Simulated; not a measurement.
Relaxed-ion elastic tensor of Ir (simple cubic, Pm-3m) in GPa (Voigt order), DFT-PBEsol with PAW potentials; density 19.45 g/cm³, 16.41 Å³ per atom.

```
 524   152   152   0.0   0.0   0.0
 152   524   152   0.0   0.0   0.0
 152   152   524   0.0   0.0   0.0
 0.0   0.0   0.0  33.8   0.0   0.0
 0.0   0.0   0.0   0.0  33.8   0.0
 0.0   0.0   0.0   0.0   0.0  33.8
```

Question: Is the crystal mechanically stable?

Answer: Yes: the smallest eigenvalue of C is 33.8 GPa.

Question: Work out the Voigt, Reuss and Hill averages.

Answer: K_V = 276, K_R = 276, K_H = 276; G_V = 94.8, G_R = 50.2, G_H = 72.5 GPa.

Question: Give Young's modulus, Poisson's ratio, Pugh's ratio and the universal anisotropy index.

Answer: E = 9KG/(3K + G) = 200 GPa; ν = 0.38; K/G = 3.81 (ductile by the Pugh limit of 1.75); A_U = 5G_V/G_R + K_V/K_R − 6 = 4.44.

Question: Estimate the sound speeds and the Debye temperature.

Answer: v_l = √((K + 4G/3)/ρ) = 4380 m/s, v_t = √(G/ρ) = 1930 m/s, mean 2180 m/s; Θ = (h/k)(3n/4πV)^(1/3) v_m = 255 K.

Question: Give the Zener ratio and Young's modulus along [100], [110] and [111].

Answer: A = 2C44/(C11 − C12) = 0.18; 1/E = S11 − 2(S11 − S12 − S44/2)Γ with Γ = 0, 1/4, 1/3 gives 456, 121, 97.3 GPa.

A made-up cell: these elements were put on the sites of a structure type; neither database checked (COD, Materials Project) lists it. It is not the phase usual at ambient conditions (space group No. 225). The cell was relaxed with PBEsol under the symmetry of its start; its stability against distortions is not shown here. The run is not spin-polarised. As this level gives no gap, shear constants depend on the k-mesh and smearing (Fermi–Dirac, 0.1 eV here). Scalar-relativistic: spin–orbit coupling is off unless named, which matters more the heavier the elements.

Potentials: the earlier of the program's two PAW sets. The files were generated under PBE; for other functionals the program regenerates the frozen cores, and for LDA and PBEsol the local potential too.
